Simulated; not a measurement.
## GdTaO4: what a change of hamiltonian.xc, scf.n_extra_bands does

Level of theory: PBEsol+U (Gd 6 eV), collinear spin, scalar-relativistic; plane waves to 420 eV (PAW set soft_2), k-mesh 6×6×6. These are the settings of the reference run.

Cell:

```yaml
crystal:
  lattice:
    - [3.50318, -5.51782, -0.00105]
    - [3.50318, 5.51782, -0.00105]
    - [-3.26659, 0.00000, 3.87507]
  atoms:
    - { symbol: Gd, position: [0.63222, 0.36778, 0.25000] }
    - { symbol: Gd, position: [0.36778, 0.63222, 0.75000] }
    - { symbol: O, position: [0.79149, 0.72984, 0.78893] }
    - { symbol: O, position: [0.27016, 0.20851, 0.71107] }
    - { symbol: O, position: [0.20851, 0.27016, 0.21107] }
    - { symbol: O, position: [0.72984, 0.79149, 0.28893] }
    - { symbol: O, position: [0.36324, 0.94518, 0.15989] }
    - { symbol: O, position: [0.05482, 0.63676, 0.34011] }
    - { symbol: O, position: [0.63676, 0.05482, 0.84011] }
    - { symbol: O, position: [0.94518, 0.36324, 0.65989] }
    - { symbol: Ta, position: [0.09926, 0.90074, 0.25000] }
    - { symbol: Ta, position: [0.90074, 0.09926, 0.75000] }
```

The reference run of this cell is solved again as a single point with these keys changed:

| key | reference run | changed run |
| --- | --- | --- |
| hamiltonian.xc | pbesol | lda |
| scf.n_extra_bands | not typed | 16 |

Question: How does the changed run end?

Answer: 

| quantity | reference run | changed run |
| --- | --- | --- |
| pressure (GPa) | 0.0 | -5.4 |
| largest force (eV/Å) | 0.00 | 0.17 |
| gap on the mesh (eV) | 3.94 | 3.88 |
| moment of the cell (μB) | 14.00 | 14.00 |

The Hamiltonian isn't the same, so energies aren't compared. It took 13 iterations.

Caveats: the reference run: open f or d shells may hold a state above the lowest; a single point, atoms not relaxed again; semilocal functionals make gaps too small and can close them.

Time and hardware: of two timed runs behind this (inputs of 12 atoms), the shorter needed 23 s of wall time and the longer 3.6 min, on 8 threads of Arm Neoverse V1. Of these: PBEsol+U cell relaxation, 3.6 min. Launch command: `dft run input.yaml --threads 8 --pin off --max-ram 14336MiB --backend cpu --events-out ev --progress --plain --runs-dir out`. The hosts were shared with other jobs. The program was a development build.
